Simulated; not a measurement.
# LaAg3 in the AuCu3-type structure

Level of theory: DFT, PBE, scalar-relativistic, no spin polarisation; plane waves to 420 eV with PAW datasets, 8×8×8 k-mesh, Gaussian smearing of 0.05 eV. The datasets are the program's generated set soft_2.

```yaml
crystal:
  lattice:
    - [4.57896, 0.00000, 0.00000]
    - [0.00000, 4.57896, 0.00000]
    - [0.00000, 0.00000, 4.57896]
  atoms:
    - { symbol: La, position: [0.00000, 0.00000, 0.00000] }
    - { symbol: Ag, position: [0.00000, 0.50000, 0.50000] }
    - { symbol: Ag, position: [0.50000, 0.50000, 0.00000] }
    - { symbol: Ag, position: [0.50000, 0.00000, 0.50000] }
```

This is a trial structure made by placing the elements on a prototype's sites, so it needn't be the stable form.

The run above is the reference. The same cell was run again with other input settings; several of them aren't fit for production, so the rows show the settings' effect and aren't properties of the material.

```tsv
keys changed	outcome	ΔE (meV/atom)	P (GPa)	gap on the mesh (eV)	cell moment (μB)	largest force component (eV/Å)	SCF iterations	rough core-seconds	new warnings
none (reference)	converged	0.0	0.0	metal	–	0.000	–	–	–
hamiltonian.pseudopotentials: {"kind": "paw", "source": "jth"}	converged	–	0.2	metal	–	0.000	11	11	cutoff below recommended; radial quadrature taken
basis.ecutwfc: 420 → "800 eV"	converged	-1.7	0.0	metal	–	0.000	7	24	–
basis.ecutrho_ratio: 4 → 6; kpoints.mp_grid.grid: [8, 8, 8] → [6, 6, 6]; scf.occupations.width: 0.05 → null; scf.occupations.method: "gaussian" → "tetrahedron_uncorrected"	converged	21.1	0.1	metal	–	0.000	7	5	band table not solved further
scf.occupations.width: 0.05 → 0.15; scf.algorithm: "direct_min"; scf.initial_density.chi_scale: 0.0	converged	-1.6	0.0	metal	–	0.000	9	50	–
basis.ecutwfc: 420 → "14.7 Ry"; scf.occupations.method: "gaussian" → "methfessel_paxton"; scf.occupations.width: 0.05 → 0.1	converged	7771.0	2.6	metal	–	0.000	8	2.8	cutoff below recommended
scf.lower_state_search: "standard"	converged	0.0	0.0	metal	–	0.000	7	10	–
scf.convergence.dr2_threshold: 0.0001	converged	0.0	0.0	metal	–	0.000	6	10	force scf threshold loose; stress scf threshold loose
```

ΔE is the energy with the smearing extrapolated to zero. It is left out where the change alters the Hamiltonian or the spin treatment. The varied runs start from atomic densities (corrected by the program's trained start where that serves), with the default search for lower states unless a row changes it.

(1) What happens with these changes: kpoints.mp_grid.grid: [8, 8, 8] → [5, 5, 5]; crystal.symmetry: {"detect": false}?

Answer:

(1) outcome converged, ΔE (meV/atom) 3.6, P (GPa) -0.1, gap on the mesh (eV) metal, largest force component (eV/Å) 0.000, SCF iterations 7, rough core-seconds 20.

Other pseudopotential files need their own cutoff; where it is too low, pressure and moments show the cutoff and not the files.

1 further run (cut off, refused for memory, with changed atoms or starts, or in doubt) is left out.

Of the reference: For elements this heavy, spin–orbit coupling would shift levels and gaps; it isn't included here.

Hardware for the timed runs behind this: 2 threads of Arm Neoverse V1. The hosts were shared, and the program was a development build.
